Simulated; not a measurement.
Te2Pt:
```
CELL_PARAMETERS angstrom
      4.08820     0.00000     0.00000
     -2.04410     3.54049     0.00000
      0.00000     0.00000     5.39417
ATOMIC_POSITIONS crystal
  Te 0.66667 0.33333 0.74737
  Te 0.33333 0.66667 0.25263
  Pt 0.00000 0.00000 0.00000
```

Relaxed with PBE in a plane-wave PAW code. Indices refer to the conventional cell of P-3m1, a = b = 4.0882 Å, c = 5.3942 Å, α = β = 90.00°, γ = 120.00°.

Q: Simulate the powder diffraction pattern (Cu Kα, λ = 1.54184 Å; lines above 1 %) up to 2θ = 90°.

A: Simulated powder pattern, Cu Kα, λ = 1.54184 Å (kinematic, ideal powder, no thermal factors, no anomalous dispersion; the 30 strongest lines at most, above 1 %, up to 2θ = 90°):

| 2θ (°) | d (Å) | I/Imax (%) | hkl |
|---|---|---|---|
| 16.43 | 5.394 | 30 | (0001) |
| 25.15 | 3.540 | 4.6 | (1 0 -1 0) |
| 30.19 | 2.960 | 100 | (0 1 -1 1)+(1 0 -1 1) |
| 42.12 | 2.145 | 49 | (1 0 -1 2)+(0 1 -1 2) |
| 44.31 | 2.044 | 40 | (1 1 -2 0) |
| 47.57 | 1.911 | 13 | (1 1 -2 1) |
| 50.78 | 1.798 | 2.0 | (0003) |
| 54.56 | 1.682 | 19 | (2 0 -2 1)+(0 2 -2 1) |
| 57.49 | 1.603 | 16 | (1 0 -1 3)+(0 1 -1 3) |
| 62.79 | 1.480 | 15 | (0 2 -2 2)+(2 0 -2 2) |
| 69.64 | 1.350 | 4.8 | (1 1 -2 3) |
| 69.73 | 1.349 | 3.5 | (0004) |
| 72.82 | 1.299 | 16 | (1 2 -3 1)+(2 1 -3 1) |
| 75.34 | 1.261 | 7.1 | (0 2 -2 3)+(2 0 -2 3) |
| 80.05 | 1.199 | 15 | (2 1 -3 2)+(1 2 -3 2) |
| 81.57 | 1.180 | 7.0 | (3 0 -3 0) |
| 83.93 | 1.153 | 2.6 | (3 0 -3 1)+(0 3 -3 1) |
| 86.45 | 1.126 | 12 | (1 1 -2 4) |

The cell was relaxed with PBE under the symmetry of its start. The run is not spin-polarised. A crystal of weakly bound layers computed without a dispersion correction: the cell and the soft elastic constants depend strongly on that. Spin–orbit coupling is left out wherever it is not named.

Potentials: the later of the program's two PAW sets.
